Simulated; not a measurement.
ZrSi$_{2}$ (C49 type, space group Cmcm)

```yaml
crystal:
  lattice:
    - [1.85222, -7.39608, 0.00000]
    - [1.85222, 7.39608, 0.00000]
    - [0.00000, 0.00000, 3.67894]
  atoms:
    - { symbol: Si, position: [0.94684, 0.05316, 0.75000] }
    - { symbol: Si, position: [0.05316, 0.94684, 0.25000] }
    - { symbol: Si, position: [0.24979, 0.75021, 0.75000] }
    - { symbol: Si, position: [0.75021, 0.24979, 0.25000] }
    - { symbol: Zr, position: [0.60537, 0.39463, 0.75000] }
    - { symbol: Zr, position: [0.39463, 0.60537, 0.25000] }
```

Scan: atom 4 (Si, nearest neighbour Si at 2.610 Å; its periodic images, 3.7 Å or more away, move with it) is displaced along Cartesian [110], direction (0.707, 0.707, 0.000) in Cartesian axes, by s. The other atoms stay.

Level of theory: PBE (plane waves to 420 eV, PAW, scalar-relativistic). k mesh 10×10×10 (Γ-centred), Fermi-Dirac smearing 0.05 eV. Energies are smeared free energies. With partly filled bands, energies and forces of such displacements shift with the k mesh and the smearing. Relaxed ZrSi2 has the space group of a phase filed in the COD or a table of measured cells, and wasn't matched to it further. ZrSi2 is run without spin polarisation. ZrSi2 was relaxed with its symmetry unable to fall. The zero of ΔE is the undisplaced structure. It was relaxed on a 13×13×13 mesh, so on the scan's mesh a force of about 0.01 eV/Å is left on the atom at s = 0. The last digit holds for this mesh only.

```csv
s (Å),ΔE (meV/cell)
-0.260,244.7
-0.208,151.5
-0.156,82.6
-0.104,withheld
-0.052,8.5
0.000,0.0
0.052,8.8
0.104,33.9
0.156,74.5
0.208,129.7
0.260,199.1
```

### Question
Fit a polynomial form (powers 2, 3, 4) to the given rows and predict ΔE at s = -0.104.

### Answer
Least squares on the 10 given rows: ΔE = (3200)·s² + (-1271)·s³ + (1205)·s⁴, in meV/cell with s in Å; root-mean-square residual 0.53 meV/cell. At -0.104 the fit gives 36.2 meV/cell; the calculation gives 35.6 meV/cell, so the interpolation is off by 0.6 (+1.7 %). Most of this comes from the small force left at s = 0 by the change of k mesh, as the form has no linear term. The quadratic term alone would give 34.6 meV/cell.

(A displaced cell: forces are minus the slopes of the energy, force constants its curvatures, and phonons follow from these.)
